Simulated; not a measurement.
VN (rock salt)

```xyz
2
Lattice="0.0000 2.0514 2.0514 2.0514 0.0000 2.0514 2.0514 2.0514 0.0000" Properties=species:S:1:pos:R:3 pbc="T T T"
N      0.0000     0.0000     0.0000
V      2.0514     2.0514     2.0514
```

The slice is a {100} plane (indices of the conventional cell) through the point (0.500, 0.500, 0.500) (fractional), spanned by u = [100] and v = [0 1 -1] in vectors of this cell: u (2.90 Å) and v (2.90 Å, at 90° to u). It covers one period; positions are fractions (u, v).

Computed with r2SCAN (plane waves to 500 eV, PAW, scalar-relativistic). k mesh 19×19×19. Near the nuclei the fields are pseudised (PAW); where an atom keeps semicore shells as valence, they peak there. Relaxed VN ends ferromagnetic. VN was relaxed with its symmetry unable to fall. Other magnetic orders were not checked, so this need not be the ground state.

Q: What is the ELF at the midpoint of the shortest N–V line in this plane (2.05 Å)?

A: 0.19.

Q: What is the valence density on the shortest N–V line in this plane (2.05 Å), at its midpoint?

A: 0.57 e/Å³.

Q: Sketch the electron localisation function (ELF) on this plane as a map.

A: 
```
v \ u  0.00  0.10  0.20  0.30  0.40  0.50  0.60  0.70  0.80  0.90
-----  ----  ----  ----  ----  ----  ----  ----  ----  ----  ----
0.90      x  0.74  0.54  0.13  0.20  0.33  0.20  0.13  0.54  0.74
0.75   0.47  0.29  0.12  0.42  0.76  0.80  0.76  0.42  0.12  0.29
0.60   0.11  0.20  0.60  0.81  0.65     x  0.65  0.81  0.60  0.20
0.45   0.15  0.30  0.69  0.80     x     x     x  0.80  0.69  0.30
0.30   0.21  0.13  0.19  0.68  0.81  0.80  0.81  0.68  0.19  0.13
0.15   0.76  0.69  0.35  0.12  0.36  0.53  0.36  0.12  0.35  0.69
0.00      x     x  0.69  0.21  0.11  0.17  0.11  0.21  0.69     x
```

Values: electron localisation function (ELF). Points within 0.4 Å of a nucleus are blanked (x), as the pseudised field means little there.
